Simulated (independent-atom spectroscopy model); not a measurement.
**Microprobe k-ratios of AsH₃OF₆**

Material: AsH₃OF₆, density 3.061 g/cm³ (from a DFT-relaxed cell). k-ratios are calculated against notional pure-element standards by Monte Carlo with 8000 tracks; absorption is included, secondary fluorescence is not, and H to Be give no line. Absorption of lines under 1 keV comes from tables that are poor there, so their k-ratios are uncertain by tens of per cent; lines near an edge of the matrix are ill-defined too.

Beam 15 keV at normal incidence, take-off angle 40°.

| line | mass share (%) | k-ratio | k / mass fraction | escaping fraction | mean depth (nm) |
| --- | --- | --- | --- | --- | --- |
| As Lα | 36.0 | 0.229 | 0.64 | 0.56 | 620 |
| O Kα | 7.7 | 0.0468 | 0.61 | 0.37 | 660 |
| F Kα | 54.8 | 0.338 | 0.62 | 0.44 | 650 |

Run: 0.45 s of CPU time on 1 thread of Intel(R) Xeon(R) Processor @ 2.60GHz (shared host), peak memory 0.87 GiB. The time includes the standards where they had not yet been cached.
